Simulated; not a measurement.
**GdCd: computed property card**

GdCd:
```yaml
crystal:
  lattice:
    - [3.75866, 0.00000, 0.00000]
    - [0.00000, 3.75866, 0.00000]
    - [0.00000, 0.00000, 3.75866]
  atoms:
    - { symbol: Gd, position: [0.50000, 0.50000, 0.50000] }
    - { symbol: Cd, position: [0.00000, 0.00000, 0.00000] }
```
The run is spin-polarised; directions of the spins, atom by atom: ↓ 0.

Space group Pm-3m (No. 221), CsCl type; conventional cell a = b = c = 3.759 Å, α = β = γ = 90.00°.

Method: r²SCAN (plane waves, PAW). The cell and atoms are relaxed at this level. Other levels are named where they apply.

**Cell and energy**

Volume per atom: 26.55 Å³
Density: 8.43 g/cm³
Formation energy from the elements (no fitted shifts): -0.36 eV/atom

**Electronic structure**

Electronic character: metallic (no gap)
Density of states at the Fermi level: 0.58 states/eV per atom (mean over ±0.08 eV)

**Magnetism**

* **Magnetic order**: ferromagnetic
* **Net moment**: 3.91 μB per atom

**Mechanics**

- Bulk modulus (Birch–Murnaghan fit) = 570 kbar
- Pressure derivative B′ = 4.3
- Mechanical stability = stable (all eigenvalues of C positive)
- Hill bulk and shear moduli = 56.8 and 24.2 GPa
- Young's modulus = 63.5 GPa
- Poisson's ratio = 0.31
- Debye temperature from the elastic constants = 189 K

**Charges**

- Bader charges: Gd +1.19, Cd -1.19 e

The workflow started from a Materials Project entry (that database holds measured and hypothetical structures alike); the Crystallography Open Database copy checked does not list it. Whether it is the stable phase at ambient conditions was not checked. Symmetry was held in the r²SCAN relaxation; whether a distortion lowers the energy is not shown. Spin order of the final state: ferromagnetic, chosen from 4 collinear starts compared on coarse meshes (ties went to the first, and starts can fall back to one state), not a proven ground state. The 4f shell is in the valence, and the state reached may lie above the lowest one. Other orbital occupations within this spin state were not tried. No Hubbard U is applied. As this level gives no gap, shear constants depend on the k-mesh and smearing (Fermi–Dirac, 0.1 eV here). The references are the lowest solids computed at this level, not always the standard phases. Scalar-relativistic: spin–orbit coupling is off unless named, which matters more the heavier the elements.

Potentials: the later of the program's two PAW sets.
